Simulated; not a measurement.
LiF:
Space group P6₃mc (No. 186); a = 3.030 Å, b = 3.030 Å, c = 4.656 Å, α = 90.00°, β = 90.00°, γ = 120.00°

```csv
atom,site,symmetry,x,y,z
Li,2b,3m.,0.3333,0.6667,0.3840
F,2b,3m.,0.6667,0.3333,0.4910
```

Relaxed at zero pressure with LDA (plane waves, PAW).

Q: The volume is lowered by 3 % and shape and atoms relax at that volume. What pressure results, and how do the axes share the change?

A: 2.0 GPa; a -0.4 %, b -0.4 %, c -2.2 %; the energy rises by 2 meV/atom.

Q: The gap sampled on the k-mesh is 7.84 eV before. And after?

A: 7.96 eV.

Q: Give the new structure.

A: 
Space group P6₃mc (No. 186); a = b = 3.0179 Å, c = 4.5534 Å, α = β = 90.00°, γ = 120.00°

```csv
atom,site,symmetry,x,y,z
Li,2b,3m.,0.3333,0.6667,0.3871
F,2b,3m.,0.6667,0.3333,0.4879
```

The phase is kept; no other phase was compared at this pressure.

Space group P6_3mc (wurtzite). The first step of the workflow began from a Materials Project structure, measured or hypothetical; the Crystallography Open Database copy checked does not list it. It is not the phase usual at ambient conditions (space group No. 225). Symmetry was held in the LDA relaxation; phonons on a q-mesh show no instability.

Potentials: the later of the program's two PAW sets.
